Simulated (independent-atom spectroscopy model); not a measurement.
**X-ray reflectivity of CeO₂ / Bi₂Se₃ / MgO**

Calculated: specular X-ray reflectivity by Parratt recursion with Névot-Croce roughness and Henke factors; no beam divergence or background; θ is the grazing angle of incidence, not 2θ. Photon energy 17479.3 eV; layers from the top.

```tsv
layer	density (g/cm³)	thickness (nm)	roughness of its top (nm)
CeO₂	6.92	10.2	0.34
Bi₂Se₃	6.09	5.36	0.41
MgO	3.58	substrate	0.89
```

(θ (°), log₁₀ R): (0.080, -0.02), (0.110, -0.03), (0.140, -0.11), (0.170, -0.37), (0.200, -1.09), (0.230, -1.71), (0.260, -1.86), (0.290, -2.14), (0.320, -2.25), (0.350, -2.30), (0.380, -2.55), (0.410, -3.03), (0.440, -3.19), (0.470, -3.00), (0.500, -3.02), (0.530, -3.23), (0.560, -3.50), (0.590, -3.68), (0.620, -3.77), (0.650, -3.82), (0.680, -3.82), (0.710, -3.84), (0.740, -3.96), (0.770, -4.21), (0.800, -4.44), (0.830, -4.44), (0.860, -4.37), (0.890, -4.38), (0.920, -4.50), (0.950, -4.68), (0.980, -4.87), (1.010, -4.97), (1.040, -4.96), (1.070, -4.93), (1.100, -4.97), (1.130, -5.09), (1.160, -5.28), (1.190, -5.45), (1.220, -5.49), (1.250, -5.46), (1.280, -5.46), (1.310, -5.54), (1.340, -5.69), (1.370, -5.87), (1.400, -5.98), (1.430, -5.99), (1.460, -5.97), (1.490, -6.01), (1.520, -6.12), (1.550, -6.27), (1.580, -6.42), (1.610, -6.49), (1.640, -6.50), (1.670, -6.51), (1.700, -6.58), (1.730, -6.70), (1.760, -6.86), (1.790, -6.97), (1.820, -7.02), (1.850, -7.03)

The reflectivity stays below one half from 0.17° on. Away from its ends the grid shows 4 minima deeper than 0.02 in log₁₀ R, and log₁₀ R is -7.0 at 1.85°.
